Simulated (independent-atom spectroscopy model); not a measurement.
X-ray reflectivity of ZrO₂ / SiO₂

Model calculation of the specular X-ray reflectivity by Parratt recursion with Névot-Croce roughness and Henke factors; no beam divergence or background; θ is the grazing angle of incidence, not 2θ. Photon energy 8047.8 eV; layers from the top.

```
layer  density (g/cm³)  thickness (nm)  roughness of its top (nm)
 ZrO₂             5.24            6.18                       0.35
 SiO₂              2.2       substrate                       0.68
```

```
θ (°)  log₁₀ R
  0.1    -0.01
 0.15    -0.02
  0.2    -0.04
 0.25    -0.31
  0.3    -0.53
 0.35    -0.74
  0.4    -0.96
 0.45    -1.20
  0.5    -1.45
 0.55    -1.73
  0.6    -2.04
 0.65    -2.38
  0.7    -2.77
 0.75    -3.14
  0.8    -3.30
 0.85    -3.24
  0.9    -3.14
 0.95    -3.09
    1    -3.08
 1.05    -3.12
  1.1    -3.19
 1.15    -3.30
  1.2    -3.43
 1.25    -3.60
  1.3    -3.79
 1.35    -3.99
  1.4    -4.18
 1.45    -4.31
  1.5    -4.36
 1.55    -4.35
  1.6    -4.32
 1.65    -4.31
  1.7    -4.32
 1.75    -4.35
  1.8    -4.41
 1.85    -4.49
  1.9    -4.59
 1.95    -4.70
    2    -4.82
 2.05    -4.94
  2.1    -5.04
 2.15    -5.12
  2.2    -5.17
 2.25    -5.21
  2.3    -5.23
 2.35    -5.26
  2.4    -5.30
 2.45    -5.35
  2.5    -5.40
 2.55    -5.47
  2.6    -5.54
 2.65    -5.62
  2.7    -5.70
 2.75    -5.78
  2.8    -5.85
 2.85    -5.91
  2.9    -5.97
 2.95    -6.03
    3    -6.08
 3.05    -6.13
```

The reflectivity stays below one half from 0.25° on. Away from its ends the grid shows 2 minima deeper than 0.02 in log₁₀ R, and log₁₀ R is -6.1 at 3.05°.
